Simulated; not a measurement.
Relaxed TaC (rock salt):

```
TaC
1.0
    0.00000     4.47586     4.47586
    2.23793     0.00000     2.23793
    2.23793     2.23793     0.00000
C Ta
2 2
Direct
  0.00000   0.00000   0.00000
  0.50000   0.00000   0.00000
  0.25000   0.50000   0.50000
  0.75000   0.50000   0.50000
```

In each cell atom 1 (C, nearest neighbour Ta at 2.238 Å; its periodic images, 3.2 Å or more away, move with it) moves by s·(0.577, 0.577, 0.577) (along Cartesian [111]), the rest being held.

The numbers are results of PBE (plane waves to 420 eV, PAW, scalar-relativistic), not measurements. k mesh 7×14×14 (Γ-centred), Fermi-Dirac smearing 0.05 eV. Energies are smeared free energies. With partly filled bands, energies and forces of such displacements shift with the k mesh and the smearing. Spin-orbit coupling is left out, though Ta is heavy. TaC is run without spin polarisation. TaC was relaxed with its symmetry unable to fall. ΔE is measured from the undisplaced structure. The last digit holds for this mesh only.

```tsv
s (Å)	ΔE (meV/cell)
-0.220	340.4
-0.176	219.6
-0.132	124.4
-0.088	withheld
-0.044	14.0
0.000	0.0
0.044	14.0
0.088	withheld
0.132	124.4
0.176	219.6
0.220	340.4
```

**Question.** Fit an even polynomial form (powers 2, 4) to the given rows and predict ΔE at s = 0.088.

**Answer.** Least squares on the 9 given rows: ΔE = (7196)·s² + (-3365)·s⁴, in meV/cell with s in Å; root-mean-square residual 0.06 meV/cell. At 0.088 the fit gives 55.5 meV/cell; the calculation gives 55.6 meV/cell, so the interpolation is off by -0.1 (-0.2 %). The quadratic term alone would give 55.7 meV/cell.

(For displaced atoms, the force is minus the slope of the energy, and its curvature is a force constant, which sets phonon frequencies.)
